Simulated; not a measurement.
CaF₂:
```
CELL_PARAMETERS angstrom
      0.00000     2.66275     2.66275
      2.66275     0.00000     2.66275
      2.66275     2.66275     0.00000
ATOMIC_POSITIONS crystal
  Ca 0.00000 0.00000 0.00000
  F  0.75000 0.75000 0.75000
  F  0.25000 0.25000 0.25000
```

Relaxed with LDA. Special points in fractions of this cell's reciprocal vectors: Γ (0.000, 0.000, 0.000); X (0.500, 0.000, 0.500); U (0.625, 0.250, 0.625); K (0.375, 0.375, 0.750); L (0.500, 0.500, 0.500); W (0.500, 0.250, 0.750).

**Question.** List the band energies nearest the valence-band maximum at these points for DFT-LDA with PAW potentials.

**Answer.** In eV from the valence-band maximum; about four levels below and three above (degenerate sets whole), none deeper than 8.9 eV; points with the same levels are listed once.

```json
[
 {"k": "Γ", "below": "-2.42 -2.42 -2.42 -0.27 -0.27 -0.27", "above": "7.38 9.32 9.32"},
 {"k": "X", "below": "-1.78 -1.78 -0.42 -0.42 0.00", "above": "8.08 9.88 10.42"},
 {"k": "U", "below": "-1.64 -0.74 -0.48 -0.11", "above": "8.36 10.08 10.09"},
 {"k": "L", "below": "-1.42 -1.37 -0.90 -0.90", "above": "9.59 9.59 10.16"},
 {"k": "W", "below": "-1.14 -1.14 -0.33 -0.10", "above": "8.44 10.02 10.32 10.32"}
]
```

Space group Fm-3m (fluorite). The cell was relaxed with LDA under the symmetry of its start.

Potentials: the earlier of the program's two PAW sets. The files were generated under PBE; for other functionals the program regenerates the frozen cores, and for LDA and PBEsol the local potential too.
